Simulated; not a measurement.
Relaxation: CaAu2

Run with:

```bash
dft run input.yaml --threads 2 --pin off --max-ram 3584MiB --backend cpu --events-out ev --progress --plain --runs-dir out
```

input.yaml:

```yaml
crystal:
  lattice:
    - [0.0, 3.110725, 3.110725]
    - [3.110725, 0.0, 3.110725]
    - [3.110725, 3.110725, 0.0]
  atoms:
    - { symbol: Ca, position: [0.0, 0.0, 0.0] }
    - { symbol: Au, position: [0.25, 0.25, 0.25] }
    - { symbol: Au, position: [0.75, 0.75, 0.75] }
  symmetry: { tolerance: 0.0003 }
kpoints:
  mp_grid: { grid: [9, 9, 9], shift: [0, 0, 0] }
magnetization:
  spin_polarized: false
scf:
  occupations: { method: fermi_dirac }
  lower_state_search: "off"
hamiltonian:
  pseudopotentials: { kind: paw }
  xc: pbe
basis:
  ecutwfc: 420
  fft_grid_basis: typed
relax:
  max_steps: 80
  cell: { p_target: 0.0 }
output:
  forces: true
  stress: true
  eigenvalues: true
  bader: true
  populations: true
  elf: true
  write_potential: true
  volumetric_format: npy
  dos:
    e_range: [-12, 8]
    de: 0.05
    projected: { site_lists: { Au: [Au], Ca: [Ca] } }
checkpoint:
  read: saved_state
```

Origin of the cell: a known structure type with other elements, at an estimated volume, so it need not be a known compound.

The smearing width isn't typed, so it takes its default of 0.1 eV.

The saved state is a converged single point of the same cell.

Steps («new basis» is an SCF on plane waves selected anew at the same cell):

| step | ΔF (meV/atom) | max force component (eV/Å) | P (GPa) | volume (Å³) | SCF iterations | step was |
| --- | --- | --- | --- | --- | --- | --- |
| 1 | 0.0 | 0.000 | 23.90 | 60.20 | 6 | accepted |
| 2 | -297.0 | 0.000 | 8.85 | 69.44 | 8 | accepted |
| 3 | -375.9 | 0.000 | 2.72 | 76.32 | 8 | accepted |
| 4 | -387.1 | 0.000 | 0.47 | 79.82 | 7 | accepted |
| 5 | -387.4 | 0.000 | -0.01 | 80.65 | 6 | accepted |
| 6 | -391.7 | 0.000 | 0.38 | 80.65 | 10 | new basis |
| 7 | -392.0 | 0.000 | 0.06 | 81.33 | 6 | accepted |
| 8 | -392.0 | 0.000 | 0.01 | 81.45 | 6 | accepted |
| 9 | -392.0 | 0.000 | 0.00 | 81.45 | 7 | new basis |

Before:

Space group Fm-3m (No. 225); the run's cell has a = 4.399 Å, b = 4.399 Å, c = 4.399 Å, α = 60.00°, β = 60.00°, γ = 60.00°. Shortest distances: Au–Ca 2.69 Å, Au–Au 3.11 Å.

After:

Space group Fm-3m (No. 225); the run's cell has a = 4.866 Å, b = 4.866 Å, c = 4.866 Å, α = 60.00°, β = 60.00°, γ = 60.00°. Shortest distances: Au–Ca 2.98 Å, Au–Au 3.44 Å.

```yaml
crystal:
  lattice:
    - [0.00000, 3.44050, 3.44050]
    - [3.44050, 0.00000, 3.44050]
    - [3.44050, 3.44050, 0.00000]
  atoms:
    - { symbol: Ca, position: [0.00000, 0.00000, 0.00000] }
    - { symbol: Au, position: [0.25000, 0.25000, 0.25000] }
    - { symbol: Au, position: [0.75000, 0.75000, 0.75000] }
```

```
Free energy lowered by  : 392.0 meV/atom
Volume change           : 35.29 %
Final pressure          : 0.00 GPa
Relaxation steps listed : 9
```

Caveats: no spin-orbit coupling, though heavy elements are present; the relaxation held the start's symmetry, so the end may be a saddle point.

The run took 46 s on 2 threads of Arm Neoverse N1 (shared host), peak memory 0.45 GiB, from a saved density.
